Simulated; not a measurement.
```yaml
crystal:
  lattice:
    - [0.00000, 2.47579, 2.47579]
    - [2.47579, 0.00000, 2.47579]
    - [2.47579, 2.47579, 0.00000]
  atoms:
    - { symbol: Mn, position: [0.50000, 0.50000, 0.50000] }
    - { symbol: Mn, position: [0.75000, 0.75000, 0.75000] }
```

### Question
Give it as an XYZ file.

### Answer

```xyz
2
Lattice="0.0000 2.4758 2.4758 2.4758 0.0000 2.4758 2.4758 2.4758 0.0000" Properties=species:S:1:pos:R:3 pbc="T T T"
Mn     2.4758     2.4758     2.4758
Mn     3.7137     3.7137     3.7137
```

Relaxed structure: PBE, not spin-polarised, no dispersion term. These elements were put into this structure type; it need not be a real phase. (spglib and pymatgen; tolerance 0.01 Å.)
